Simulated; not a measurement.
LiMnP in space group P4/nmm (No. 129; Li on 2c, Mn on 2a, P on 2c) is relaxed with DFT-PBE with PAW potentials. What lattice parameters of the conventional cell result?

a = 3.639 Å, c = 6.172 Å.

These are the values of the symmetrised cell.

Give the free coordinates with the occupied sites.

In one choice of origin and axes:

| atom | site | symmetry | x | y | z |
|---|---|---|---|---|---|
| Li | 2c | 4mm | 0.0000 | 0.5000 | 0.3510 |
| Mn | 2a | -4m2 | 0.0000 | 0.0000 | 0.0000 |
| P | 2c | 4mm | 0.5000 | 0.0000 | 0.2274 |

Is it a metal or does it have a gap at this level?

No gap at this level.

The first step of the workflow began from a Materials Project structure, measured or hypothetical; the Crystallography Open Database files this formula in space group No. 129, but the cells were not matched. Whether it is the stable phase at ambient conditions was not checked. The PBE relaxation kept the symmetry of its start; its stability against distortions is not shown here. Spin order of the final state: ferromagnetic, chosen from 5 collinear starts compared on coarse meshes (ties went to the first, and starts can fall back to one state), not a proven ground state.

Potentials: the later of the program's two PAW sets.
